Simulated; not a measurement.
A starting guess for Ba2YHO3:

```xyz
7
Lattice="-2.1900 2.1900 6.8500 2.1900 -2.1900 6.8500 2.1900 2.1900 -6.8500" Properties=species:S:1:pos:R:3 pbc="T T T"
Y      0.0000     0.0000     0.0000
O      2.1900     0.0000     0.0000
H      0.0000     2.1900     0.0000
O      0.0000     0.0000     2.2605
O      0.0000     0.0000    11.4395
Ba     0.0000     0.0000     4.8635
Ba     0.0000     0.0000     8.8365
```

Question: What pressure and largest force component does plane-wave PAW PBE find here?

Answer: -1.7 GPa and 0.99 eV/Å.

Question: Cell and atoms are relaxed under the start's symmetry. What changes?

Answer: The volume shrinks by 2.9 % and the energy changes by -24 meV/atom; space group Immm. Structure at the end of this first relaxation, on an 8×8×8 k-mesh:
```xyz
7
Lattice="-2.2015 2.1016 6.8925 2.2015 -2.1016 6.8925 2.2015 2.1016 -6.8925" Properties=species:S:1:pos:R:3 pbc="T T T"
Y      0.0000     0.0000     0.0000
O      2.2015     0.0000     0.0000
H      0.0000     2.1016     0.0000
O      0.0000     0.0000     2.2623
O      0.0000     0.0000    11.5226
Ba     0.0000     0.0000     4.7930
Ba     0.0000     0.0000     8.9919
```

The start of the workflow was typed in or built on a structure type; neither database checked (COD, Materials Project) lists it. Whether it is the stable phase at ambient conditions was not checked. The PBE relaxation kept the symmetry of its start; whether a distortion lowers the energy is not shown. No spin polarisation was allowed. Scalar-relativistic: spin–orbit coupling is off unless named, which matters more the heavier the elements.

Potentials: the earlier of the program's two PAW sets.
